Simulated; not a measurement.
Tetragonal deformation path in YAl

Method: DFT PBEsol, scalar-relativistic, plane waves, PAW. The runs took a 420 eV cutoff, a Γ-centred 14×14×14 mesh and Gaussian smearing (0.15 eV). No spin polarisation. Energies are free energies at this smearing, counted from the undisturbed cell; pressure is positive in compression.

Zero of the scan (as given, not relaxed at this level; it stands at -1.9 GPa, and it needn't be the usual structure):

```
CELL_PARAMETERS angstrom
3.59889 0.00000 0.00000
0.00000 3.59889 0.00000
0.00000 0.00000 3.59889
ATOMIC_POSITIONS crystal
Y 0.50000 0.50000 0.50000
Al 0.00000 0.00000 0.00000
```

At fixed volume and fractional coordinates, lengths along (0.000, 0.000, 1.000) are scaled against those across it; ρ is that ratio over its starting value. The cell is metallic on the mesh throughout.

ρ, ΔE (meV/atom) and a bar:
```
    0.707      210.0 ##############################
    0.780      114.8 ################
    0.850       46.6 #######
    0.920       11.0 ##
    1.000        0.0
    1.200       15.2 ##
    1.300       30.6 ####
    1.414       62.8 #########
```

Time and hardware: 8 of the runs behind this (PBEsol single point; inputs of 2 atoms) took 4 to 6.6 s of wall time each (median 5.5 s), on one thread (processor not recorded). Launch command: `dft run input.yaml --threads 1 --pin off --max-ram 1228MiB --backend cpu --events-out ev --progress --plain --runs-dir out`. The program was a development build.
